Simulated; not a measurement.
# H in MnCo

The calculation used DFT r2SCAN, scalar-relativistic, plane waves, PAW.

Plane waves to 500 eV, a k mesh through Γ of 12×12×12 on the computed 2-atom cell and Gaussian smearing (0.10 eV); collinear spin from starting moments 3.35 1.28 μB for the host; each changed cell takes a mesh and smearing chosen by its own gap and starts from the host's moments or customary ones, or runs without spin. Cells and atoms are relaxed to the nearest stationary point that keeps the symmetry of their start (forces under 0.02 to 0.04 eV/Å, stress under 0.1 to 0.2 GPa); energies are at zero smearing, without zero-point or thermal terms.

Relaxed host (gap on the mesh 0 eV):

```yaml
crystal:
  lattice:
    - [2.84067, 0.00000, 0.00000]
    - [0.00000, 2.84067, 0.00000]
    - [0.00000, 0.00000, 2.84067]
  atoms:
    - { symbol: Mn, position: [0.00000, 0.00000, 0.00000] }
    - { symbol: Co, position: [0.50000, 0.50000, 0.50000] }
```

Cases: (1) 3 H in a 1×1×1 repeat of the cell, at (0.000 0.500 0.500), (0.500 0.000 0.500), (0.500 0.500 0.000) in fractions of that repeat, 1.42 Å from the nearest atom of the relaxed host.

The table gives the energy per H taken from half an H2 molecule (negative: uptake is favourable), the swelling and the final surroundings.

```json
{"case": "1", "formula": "MnCoH3", "energy per H (eV)": "0.08", "ΔV (%)": "+48.6", "principal strains (%)": "+14.1 +14.1 +14.1", "nearest host atoms of the first H": "2 (Co) from 1.62 Å", "gap (eV)": "0", "moment (μB/cell)": "4.3"}
```

Each ion keeps what symmetry its start has, so a lower place off a symmetric site can be missed, above all for H.

Relaxed structure of case 1:

```
CELL_PARAMETERS angstrom
3.24125 0.00000 0.00000
0.00000 3.24125 0.00000
0.00000 0.00000 3.24125
ATOMIC_POSITIONS crystal
Mn 0.00000 0.00000 0.00000
Co 0.50000 0.50000 0.50000
H 0.00000 0.50000 0.50000
H 0.50000 0.00000 0.50000
H 0.50000 0.50000 0.00000
```

The state reached may not be the lowest one. Only parallel moments were tried here. In MnCoH3 a bond of the host changes by more than 0.6 Å or the volume by a third: the framework has rearranged or swollen or shrunk strongly, and the figure may no longer describe a topotactic step.

Cost: 2 runs of about 0.91 core-minutes in all, on Intel Xeon 6975P-C (Granite Rapids) (shared hosts).